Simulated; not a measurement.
# Single point on Pa3B

System: generated Pa3B in the ReO3 structure, strained and with atoms displaced, one atom being moved towards a neighbour.

Level of theory: PBE (all-electron LAPW, scalar relativity, no spin–orbit coupling, point nucleus). Occupations are Fermi–Dirac at 0.15 eV on a coarse k-mesh, 2×2×2 (shift 0.5, 0.5, 0.5 mesh steps); the results hold for that mesh. In metals such a mesh can move stress, forces and moments by their own size. No spin polarisation. So it leaves out the moments that atoms of Pa often carry. Open f shells can end in other states. Labels count atoms in the order given.

Lattice in Å, fractional positions:
```yaml
crystal:
  lattice:
    - [4.64788, 0.08743, 0.10777]
    - [0.08743, 4.69101, -0.09646]
    - [0.10777, -0.09646, 4.91779]
  atoms:
    - { symbol: B, position: [0.68043, 0.83015, 0.04714] }
    - { symbol: Pa, position: [0.19061, 0.82653, 0.04375] }
    - { symbol: Pa, position: [0.68847, 0.32929, 0.05241] }
    - { symbol: Pa, position: [0.69318, 0.82669, 0.54468] }
```

```
atom  Fx (eV/Å)  Fy (eV/Å)  Fz (eV/Å)
  B1      0.729     -0.016     -0.056
 Pa2     -0.721     -0.036     -0.056
 Pa3     -0.001      0.057      0.082
 Pa4     -0.008     -0.005      0.030
```

Stress tensor (GPa, compression positive):
```
 7.58  1.18  0.78
 1.18  5.15 -0.58
 0.78 -0.58 -5.71
```

```
All-electron free energy E − TS (its zero hangs on the relativistic scheme and nucleus) : -2221608.073 eV
Pressure                                                                                : 2.34 GPa
Largest force                                                                           : 0.732 eV/Å
```
